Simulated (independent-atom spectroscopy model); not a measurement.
Simulated: angle-resolved photoelectron peak ratio of a uniform film on a substrate, with effective attenuation lengths from TPP-2M inelastic mean free paths (nominal band gaps) corrected for elastic scattering by the single-scattering albedo, Dirac-Hartree-Slater cross sections, magic-angle geometry in the dipole approximation. Angles are from the surface normal. Film Ni (7.9 g/cm³) on GaN (6.15 g/cm³), photon energy 5414.7 eV, peaks Ni 2s (film) and Ga 2s (substrate).

Attenuation lengths: 4.76 nm for the film peak in the film, 4.48 nm for the substrate peak in the film and 5.36 nm in the substrate.

Question: The model is R = R∞·[1 − exp(−d/(L_f cos θ))]/exp(−d/(L_s cos θ)), with L_f and L_s the lengths of the film and substrate peaks in the film, and R∞ = 1.224 the ratio of the two bulk signals. How thick is the film?

```csv
emission angle (°),film/substrate ratio
0,0.657
10,0.669
20,0.710
30,0.788
40,0.926
45,1.03
50,1.18
55,1.39
```

Answer: d = 2.0 nm. At normal emission 1 − exp(−d/L_f) = 0.343 and exp(−d/L_s) = 0.640, which gives R ≈ 0.657.
